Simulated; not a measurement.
**InMo3N, first-principles data**

InMo$_{3}$N (anti-perovskite, Pm-3m), a = 4.1797 Å, b = 4.1797 Å, c = 4.1797 Å, α = 90.00°, β = 90.00°, γ = 90.00°.

Space group Pm-3m (No. 221), anti-perovskite; conventional cell a = b = c = 4.180 Å, α = β = γ = 90.00°.

Method: plane-wave PAW PBE. The cell and atoms are relaxed at this level. Other levels are named where they apply.

**Cell and energy**

- Volume per atom: 14.60 Å³
- Density: 9.48 g/cm³
- Formation energy from the elements (no fitted shifts): -0.045 eV/atom

**Electronic structure**

- Electronic character = metallic (no gap)
- Density of states at the Fermi level = 0.71 states/eV per atom (mean over ±0.08 eV)
- Gap with spin–orbit coupling = none (metallic)

**Magnetism**

Magnetic order: non-magnetic (starting moments vanished)

**Mechanics**

- Bulk modulus (Birch–Murnaghan fit): 230 GPa
- Pressure derivative B′: 4.5

The start of the workflow was typed in or built on a structure type; neither database checked (COD, Materials Project) lists it. Its standing as an ambient phase is unchecked. Symmetry was held in the PBE relaxation; whether a distortion lowers the energy is not shown. The workflow began spin-polarised and lost its moments. The references are the lowest solids computed at this level, not always the standard phases (solids in place of the gases). Scalar-relativistic: spin–orbit coupling is off unless named, which matters more the heavier the elements.

Potentials: the earlier of the program's two PAW sets.
